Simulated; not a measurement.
Question: Free-standing sheets of InSe, C2/m layer and PtS2, 1T layer are relaxed with LDA in a plane-wave PAW code. Aligned at the vacuum level, what band offsets and what type of junction result?

Answer: InSe: VBM -5.60, CBM -3.95 eV; PtS2: VBM -6.53, CBM -4.77 eV. Valence offset 0.93 eV (InSe higher), conduction offset 0.83 eV (PtS2 lower): type II (staggered).

Natural alignment of Kohn–Sham levels: no interface dipole, strain or quasiparticle shift.

All cells were relaxed under the symmetry of their starts (and spin orders); stability against distortions was not tested throughout. Rows with no word on spin ran without spin polarisation. Scalar-relativistic: spin–orbit coupling is off unless named, which matters more the heavier the elements.

Potentials: the later of the program's two PAW sets.

Edges and masses are those of Kohn–Sham bands, whose gap is no quasiparticle gap.
